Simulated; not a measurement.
Input, command and steps of a relaxation.

```yaml
crystal:
  lattice:
    - [7.7547218034, 0.0, 0.0]
    - [-3.8773609017, 6.7157860811, 0.0]
    - [0.0, 0.0, 7.2155403]
  atoms:
    - { symbol: Sn, position: [0.0, 0.0, 0.0] }
    - { symbol: Sn, position: [0.0, 0.5, 0.0] }
    - { symbol: Sn, position: [0.5, 0.0, 0.0] }
    - { symbol: Sn, position: [0.5, 0.5, 0.0] }
    - { symbol: Se, position: [0.1667309376, 0.3334618751, 0.2199422891] }
    - { symbol: Se, position: [0.1667309376, 0.8332690624, 0.2199422891] }
    - { symbol: Se, position: [0.6666666667, 0.3333333333, 0.2148821868] }
    - { symbol: Se, position: [0.6665381249, 0.8332690624, 0.2199422891] }
    - { symbol: Se, position: [0.3334618751, 0.1667309376, 0.7800577109] }
    - { symbol: Se, position: [0.3333333333, 0.6666666667, 0.7851178132] }
    - { symbol: Se, position: [0.8332690624, 0.1667309376, 0.7800577109] }
    - { symbol: Se, position: [0.8332690624, 0.6665381249, 0.7800577109] }
    - { symbol: Na, position: [0.0, 0.0, 0.5] }
basis:
  ecutwfc: 500
kpoints:
  mp_grid: { grid: [6, 6, 4] }
hamiltonian:
  xc: r2scan
scf:
  occupations: { method: gaussian, width: 0.1 }
output:
  forces: true
  stress: true
  eigenvalues: true
relax:
  adjacent_minimum: "off"
  f_tol: 0.025
  max_steps: 70
  cell: { stress_tol: 0.12 }
```

```bash
dft run input.yaml --threads 2 --pin off --max-ram 5120MiB --backend cpu --events-out ev --progress --plain --runs-dir out
```

Level of theory: DFT r2SCAN, scalar-relativistic, plane waves, PAW.

Of 5 frames 5 are shown, positions in Å and forces in eV/Å; the SCF threshold varies from step to step. Steps run on the plane waves of an earlier cell, with a Pulay correction in the pressure. The basis is chosen afresh for the last frame, the zero of the energies, and can be on the way; energy and pressure step there, also at an unchanged geometry. The mark taken_back stands on steps that the optimiser undid.

```xyz
13
Lattice="7.7547 0.0000 0.0000 -3.8774 6.7158 0.0000 0.0000 0.0000 7.2155" Properties=species:S:1:pos:R:3:forces:R:3 pbc="T T T" step=1 free_energy_over_end_meV_per_atom=0.28 pressure_GPa=0.14
Sn    0.0000    0.0000    0.0000    0.0000    0.0000    0.0000
Sn   -1.9387    3.3579    0.0000    0.0000    0.0000    0.0000
Sn    3.8774    0.0000    0.0000    0.0000    0.0000    0.0000
Sn    1.9387    3.3579    0.0000    0.0000    0.0000    0.0000
Se    0.0000    2.2395    1.5870    0.0000    0.0010    0.0340
Se   -1.9379    5.5961    1.5870    0.0010   -0.0010    0.0340
Se    3.8774    2.2386    1.5505    0.0000    0.0000    0.0270
Se    1.9379    5.5961    1.5870   -0.0010   -0.0010    0.0340
Se    1.9394    1.1197    5.6285    0.0010    0.0010   -0.0340
Se    0.0000    4.4772    5.6650    0.0000    0.0000   -0.0270
Se    5.8153    1.1197    5.6285   -0.0010    0.0010   -0.0340
Se    3.8774    4.4763    5.6285    0.0000   -0.0010   -0.0340
Na    0.0000    0.0000    3.6078    0.0000    0.0000    0.0000
13
Lattice="7.7304 0.0000 0.0000 -3.8652 6.6947 0.0000 0.0000 0.0000 7.2725" Properties=species:S:1:pos:R:3:forces:R:3 pbc="T T T" step=2 free_energy_over_end_meV_per_atom=0.57 pressure_GPa=-0.11 taken_back
Sn    0.0000    0.0000    0.0000    0.0000    0.0000    0.0000
Sn   -1.9326    3.3474    0.0000    0.0000    0.0000    0.0000
Sn    3.8652    0.0000    0.0000    0.0000    0.0000    0.0000
Sn    1.9326    3.3474    0.0000    0.0000    0.0000    0.0000
Se    0.0000    2.2330    1.6077    0.0000    0.0050   -0.1160
Se   -1.9314    5.5782    1.6077    0.0040   -0.0020   -0.1160
Se    3.8652    2.2316    1.5676    0.0000    0.0000   -0.1000
Se    1.9314    5.5782    1.6077   -0.0040   -0.0020   -0.1160
Se    1.9338    1.1165    5.6648    0.0040    0.0020    0.1160
Se    0.0000    4.4632    5.7049    0.0000    0.0000    0.1000
Se    5.7966    1.1165    5.6648   -0.0040    0.0020    0.1160
Se    3.8652    4.4617    5.6648    0.0000   -0.0050    0.1160
Na    0.0000    0.0000    3.6362    0.0000    0.0000    0.0000
13
Lattice="7.7502 0.0000 0.0000 -3.8751 6.7119 0.0000 0.0000 0.0000 7.2435" Properties=species:S:1:pos:R:3:forces:R:3 pbc="T T T" step=3 free_energy_over_end_meV_per_atom=0.12 pressure_GPa=0.03
Sn    0.0000    0.0000    0.0000    0.0000    0.0000    0.0000
Sn   -1.9376    3.3560    0.0000    0.0000    0.0000    0.0000
Sn    3.8751    0.0000    0.0000    0.0000    0.0000    0.0000
Sn    1.9376    3.3560    0.0000    0.0000    0.0000    0.0000
Se    0.0000    2.2382    1.5925    0.0000   -0.0010   -0.0060
Se   -1.9368    5.5928    1.5925   -0.0010    0.0000   -0.0060
Se    3.8751    2.2373    1.5546    0.0000    0.0000   -0.0060
Se    1.9368    5.5928    1.5925    0.0010    0.0000   -0.0060
Se    1.9383    1.1191    5.6510   -0.0010    0.0000    0.0060
Se    0.0000    4.4746    5.6889    0.0000    0.0000    0.0060
Se    5.8119    1.1191    5.6510    0.0010    0.0000    0.0060
Se    3.8751    4.4737    5.6510    0.0000    0.0010    0.0060
Na    0.0000    0.0000    3.6217    0.0000    0.0000    0.0000
13
Lattice="7.7483 0.0000 0.0000 -3.8741 6.7102 0.0000 0.0000 0.0000 7.2909" Properties=species:S:1:pos:R:3:forces:R:3 pbc="T T T" step=4 free_energy_over_end_meV_per_atom=0.01 pressure_GPa=-0.02
Sn    0.0000    0.0000    0.0000    0.0000    0.0000    0.0000
Sn   -1.9371    3.3551    0.0000    0.0000    0.0000    0.0000
Sn    3.8741    0.0000    0.0000    0.0000    0.0000    0.0000
Sn    1.9371    3.3551    0.0000    0.0000    0.0000    0.0000
Se    0.0000    2.2373    1.5941    0.0000   -0.0090   -0.0110
Se   -1.9366    5.5916    1.5941   -0.0080    0.0050   -0.0110
Se    3.8741    2.2367    1.5554    0.0000    0.0000   -0.0120
Se    1.9366    5.5916    1.5941    0.0080    0.0050   -0.0110
Se    1.9375    1.1186    5.6968   -0.0080   -0.0050    0.0110
Se    0.0000    4.4735    5.7355    0.0000    0.0000    0.0120
Se    5.8107    1.1186    5.6968    0.0080   -0.0050    0.0110
Se    3.8741    4.4729    5.6968    0.0000    0.0090    0.0110
Na    0.0000    0.0000    3.6454    0.0000    0.0000    0.0000
13
Lattice="7.7483 0.0000 0.0000 -3.8741 6.7102 0.0000 0.0000 0.0000 7.2909" Properties=species:S:1:pos:R:3:forces:R:3 pbc="T T T" step=5 free_energy_over_end_meV_per_atom=0.00 pressure_GPa=-0.02
Sn    0.0000    0.0000    0.0000    0.0000    0.0000    0.0000
Sn   -1.9371    3.3551    0.0000    0.0000    0.0000    0.0000
Sn    3.8741    0.0000    0.0000    0.0000    0.0000    0.0000
Sn    1.9371    3.3551    0.0000    0.0000    0.0000    0.0000
Se    0.0000    2.2373    1.5941    0.0000   -0.0100   -0.0110
Se   -1.9366    5.5916    1.5941   -0.0080    0.0050   -0.0110
Se    3.8741    2.2367    1.5554    0.0000    0.0000   -0.0120
Se    1.9366    5.5916    1.5941    0.0080    0.0050   -0.0110
Se    1.9375    1.1186    5.6968   -0.0080   -0.0050    0.0110
Se    0.0000    4.4735    5.7355    0.0000    0.0000    0.0120
Se    5.8107    1.1186    5.6968    0.0080   -0.0050    0.0110
Se    3.8741    4.4729    5.6968    0.0000    0.0100    0.0110
Na    0.0000    0.0000    3.6454    0.0000    0.0000    0.0000
```

The run took 4.7 min on 2 threads of Arm Neoverse V2, on a shared host, peak memory 2.2 GiB.